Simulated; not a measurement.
Input file for the program:

Input:
```yaml
crystal:
  lattice:
    - [-1.4909233606, 1.4909233606, 1.4909233606]
    - [1.4909233606, -1.4909233606, 1.4909233606]
    - [1.4909233606, 1.4909233606, -1.4909233606]
  atoms:
    - { symbol: V, position: [0.0, 0.0, 0.0] }
kpoints:
  mp_grid: { grid: [19, 19, 19] }
  band_path:
    path:
      - [[0.0, 0.0, 0.0], [0.5, -0.5, 0.5], [0.0, 0.0, 0.5], [0.0, 0.0, 0.0], [0.25, 0.25, 0.25], [0.5, -0.5, 0.5]]  # Γ-H-N-Γ-P-H
      - [[0.25, 0.25, 0.25], [0.0, 0.0, 0.5]]  # P-N
    npoints: 18
hamiltonian:
  xc: r2scan
  pseudopotentials: { kind: paw }
scf:
  n_extra_bands: 8
  convergence: { dr2_threshold: 0.0000000001 }
  occupations: { method: gaussian, width: 0.1 }
checkpoint: { write: metal.run }
output:
  forces: true
  stress: true
  eigenvalues: true
  cutoff_correction: 700 eV
  dos:
    e_range: [-15.0, 12.0]
    de: 0.05
    nscf_kmesh: { grid: [29, 29, 29] }
    projected: { site_lists: { cell: [V] } }
```

Output (shortened):

```
Pseudopotential: V, paw, valence charge 13
Functional definition: r2SCAN
Crystal: 1 atoms, lattice volume = 13.256 Å³
Basis set: ecut = 500 eV, 321 PW (Γ), exchange–correlation on 80×80×80 points (64 copies of the dense FFT grid, shifted against one another)
Bands: 15, of which v1, the nominal top of the filled ones, is band 7 counted from 1 (6 counted from 0)
Symmetry: 48 space group operations
Space group: Im-3m (ITA 229), of the structure as read, at distance tolerance 2.4e-5 Å
k-points: 220 of 6859
SCF iter   1: F=—  HF=-2917.042539 eV  |F-HF|=—  |Δ(HF+E_count)|=         —  Δρ=1.75e-2  dr2=3.02e-2  dr2_τ=2.01e-2  ethr=1.77e-3  ⟨swp⟩=5.0  Hψ=15381  notcnv=0
preconditioner: auto → none
SCF iter   2: F=—  HF=-2917.070497 eV  |F-HF|=—  |Δ(HF+E_count)|=   2.80e-2  Δρ=7.97e-3  dr2=5.82e-3  dr2_τ=4.71e-4  ethr=2.33e-4  ⟨swp⟩=3.0  Hψ=7542  notcnv=0  defer=500
SCF iter   3: F=—  HF=-2917.069151 eV  |F-HF|=—  |Δ(HF+E_count)|=   1.35e-3  Δρ=2.42e-3  dr2=2.81e-4  dr2_τ=5.55e-5  ethr=4.48e-5  ⟨swp⟩=2.8  Hψ=4985  notcnv=0  defer=500
SCF iter   4: F=—  HF=-2917.069607 eV  |F-HF|=—  |Δ(HF+E_count)|=   4.56e-4  Δρ=3.06e-4  dr2=5.03e-6  dr2_τ=1.51e-6  ethr=2.16e-6  ⟨swp⟩=3.0  Hψ=4290  notcnv=0  defer=500
SCF iter   5: F=—  HF=-2917.069622 eV  |F-HF|=—  |Δ(HF+E_count)|=   1.43e-5  Δρ=7.86e-5  dr2=2.76e-7  dr2_τ=3.24e-8  ethr=3.87e-8  ⟨swp⟩=3.0  Hψ=4264  notcnv=0  defer=500
SCF iter   6: F=—  HF=-2917.069621 eV  |F-HF|=—  |Δ(HF+E_count)|=   3.54e-7  Δρ=1.09e-5  dr2=9.80e-9  dr2_τ=8.47e-10  ethr=2.12e-9  ⟨swp⟩=2.0  Hψ=4222  notcnv=0  defer=500
SCF iter   7: F=—  HF=-2917.069621 eV  |F-HF|=—  |Δ(HF+E_count)|=   7.36e-9  Δρ=1.85e-6  dr2=2.51e-10  dr2_τ=1.95e-11  ethr=7.54e-11  ⟨swp⟩=2.9  Hψ=4292  notcnv=0  defer=500
SCF iter   8: F=-2917.069621 eV  HF=-2917.069621 eV  |F-HF|=9.09e-13  |Δ(HF+E_count)|=  2.51e-10  Δρ=8.55e-8  dr2=5.52e-13  dr2_τ=7.84e-14  ethr=1.00e-12  ⟨swp⟩=7.0  Hψ=11340  notcnv=0
SCF 1 converged in 8 iterations: F = -2917.069621 eV  dr2 = 5.52e-13
NSCF: frozen V_eff on 110 k-points
NSCF: frozen V_eff on 680 k-points
SCF converged after 8 iterations
Free energy (F): -2917.069621 eV
Harris-Foulkes:  -2917.069621 eV  (|F-HF|=9.09e-13)
Internal energy: -2917.061248 eV  (E = F + TS)
E sigma→0 (E₀):  -2917.065435 eV
Entropy (-TS):   -0.008373 eV (-8.373 meV/atom)
Estimated correction to a cutoff of 700 eV: -0.001514 eV
Fermi energy:    16.767864 eV
--- Per-component energies (eV) ---
  E_band       = -155.780813
  E_kinetic    = 336.788863
  E_local      = -879.567612  (includes V_loc(G=0)·N_el)
  E_nonlocal   = -45.735447
  E_hartree    = 404.813703
  E_xc         = -126.834380
  E_vxc        = -184.670138  (∫ρ·V_xc dr)
  E_paw        = -1121.238004  (= ΣΔE_a)
  E_vpaw       = -204.595722  (= ΣTr[D̂ρ^β])
  E_aug_tail   = 0.000166  (compensation charges beyond the density's cutoff)
  E_vtau       = 12.371641  (kinetic-family band-sum trace: ∫τ·v_τ [+ j·A + Jᵃ·Aᵃ] dr)
  E_ewald      = -1485.022758
  E_core_change = -0.265781  (= ΣΔE_core)
  E_smearing   = -0.008373  (= −TS)
  E_closure    =  0.000000  (closes the sum)
  Σ components = -2917.069621   (vs F -2917.069621, Δ=0.00e0)
  [band-id]    e_kinetic+e_local+e_nonlocal+2·e_hartree+e_vxc+e_vpaw+e_augmentation_tail+e_vtau = -155.780842   (vs E_band -155.780813, Δ=-2.96e-5)
--- Forces (eV/Å), atoms counted from 1 ---
  atom   1  V      0.00000000     0.00000000     0.00000000
  max |Σ_I F_I| component: 0.0 eV/Å
--- Stress (GPa, compression-positive) ---
       -0.010640       0.000000       0.000000
        0.000000      -0.010640       0.000000
        0.000000       0.000000      -0.010640
  P = ⅓ Tr σ = -0.0106 GPa (-0.106 kbar)
--- Band table (eV; the first three rows and the last of 220) ---
  k-point 0: bands = ["-49.5353", "-21.6415", "-21.6415", "-21.6415", "9.6795", "17.2560", "17.2560", "17.2560", "19.4763", "19.4763", "38.2500", "38.2500", "38.2500", "45.5200", "45.5200"]
  k-point 1: bands = ["-49.5296", "-21.6694", "-21.6498", "-21.6417", "9.7987", "17.2041", "17.2446", "17.3403", "19.4149", "19.4793", "38.0236", "38.2306", "38.3488", "45.1781", "45.8037"]
  k-point 2: bands = ["-49.5128", "-21.7498", "-21.6740", "-21.6423", "10.1478", "17.0567", "17.1953", "17.5885", "19.2679", "19.4903", "37.3652", "38.0948", "38.6266", "44.6032", "46.4065"]
  k-point 219: bands = ["-49.1725", "-22.3068", "-22.3014", "-22.3014", "13.6211", "13.6223", "20.6334", "20.6334", "20.7014", "27.3402", "27.7621", "27.7621", "34.3744", "34.5350", "40.5724"]
```

Cost: around 15 core-seconds (rough) on shared cores.

The cell was relaxed with r²SCAN under the symmetry of its start. No spin polarisation was allowed.

Potentials: the later of the program's two PAW sets.

The program is a plane-wave DFT code.
